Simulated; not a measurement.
CaF₂:
Space group P6₃/mmc (No. 194); a = 3.664 Å, b = 3.664 Å, c = 7.419 Å, α = 90.00°, β = 90.00°, γ = 120.00°

```json
[
 {"atom": "Ca", "site": "2c", "symmetry": "-6m2", "x": "0.3333", "y": "0.6667", "z": "0.2500"},
 {"atom": "F", "site": "4f", "symmetry": "3m.", "x": "0.6667", "y": "0.3333", "z": "0.0946"}
]
```

Relaxed at zero pressure with PBE (plane waves, PAW).

The volume is raised by 6 % and shape and atoms relax at that volume. What pressure results, and how do the axes share the change?

-3.5 GPa; a 2.1 %, b 2.1 %, c 1.7 %; the energy rises by 10 meV/atom.

The gap sampled on the k-mesh is 5.11 eV before. And after?

4.87 eV.

Give the new structure.


Space group P6₃/mmc (No. 194); a = 3.7407 Å, b = 3.7407 Å, c = 7.5462 Å, α = 90.00°, β = 90.00°, γ = 120.00°

```
atom  site  symmetry       x       y       z
----  ----  --------  ------  ------  ------
Ca      2c      -6m2  0.3333  0.6667  0.2500
F       4f       3m.  0.6667  0.3333  0.0956
```

The phase is kept; no other phase was compared at this pressure.

Space group P6_3/mmc. The start of the workflow was typed in or built on a structure type; neither database checked (COD, Materials Project) lists it. It is not the phase usual at ambient conditions (space group No. 225). Symmetry was held in the PBE relaxation; whether a distortion lowers the energy is not shown.

Potentials: the earlier of the program's two PAW sets.
